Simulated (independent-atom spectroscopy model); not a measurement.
Calculated by the mixture rule from the Elam, Ravel and Sieber tables (narrow beam). Densities come from database cells, mostly DFT-relaxed, and some compounds are hypothetical. Photon energy 15 keV.

Task: Order these materials by μ/ρ (cm²/g), smallest first.
A. KCr₅Se₈ (5.009 g/cm³)
B. Sr₄Bi₂O (5.833 g/cm³)
C. BaNi₂P₂O₈ (4.742 g/cm³)
D. SmMg₃ (3.704 g/cm³)

Result: C (40.55), D (60.19), B (71.11), A (83.91).
